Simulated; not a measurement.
Here is the system:

MgS:
```
MgS
1.0
    0.00000     2.60245     2.60245
    2.60245     0.00000     2.60245
    2.60245     2.60245     0.00000
Mg S
1 1
Cartesian
  0.00000   0.00000   0.00000
  2.60245   2.60245   2.60245
```

This is the r²SCAN-relaxed structure.

### Question
All from r²SCAN (plane waves, PAW), unless another level is named. Predict the Bader charges.

### Answer
Mg +1.71, S -1.71 e.

Space group Fm-3m (rock salt). Symmetry was held in the r²SCAN relaxation.

Potentials: the earlier of the program's two PAW sets. The files were generated under PBE; for other functionals the program regenerates the frozen cores, and for LDA and PBEsol the local potential too.
